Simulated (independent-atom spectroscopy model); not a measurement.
Angle-resolved photoemission from 1.2 nm Pd on GaN

Model calculation of the angle-resolved photoelectron peak ratio of a uniform film on a substrate, with effective attenuation lengths from TPP-2M inelastic mean free paths (nominal band gaps) corrected for elastic scattering by the single-scattering albedo, Dirac-Hartree-Slater cross sections, magic-angle geometry in the dipole approximation. Angles are from the surface normal. Film Pd (11.04 g/cm³) on GaN (6.15 g/cm³), photon energy 1253.6 eV, peaks Pd 3d5/2 (film) and Ga 3p3/2 (substrate).

Attenuation lengths: 1.04 nm for the film peak in the film, 1.26 nm for the substrate peak in the film and 1.76 nm in the substrate.

The ratio is R = R∞·[1 − exp(−d/(L_f cos θ))]/exp(−d/(L_s cos θ)), with L_f and L_s the first two lengths and R∞ = 4.096 the ratio of the bulk signals, which holds the third.

| emission angle (°) | film/substrate ratio |
| --- | --- |
| 0 | 7.29 |
| 10 | 7.46 |
| 20 | 8.00 |
| 30 | 9.09 |
| 40 | 11.1 |
| 45 | 12.7 |
| 50 | 15.1 |
| 55 | 18.8 |
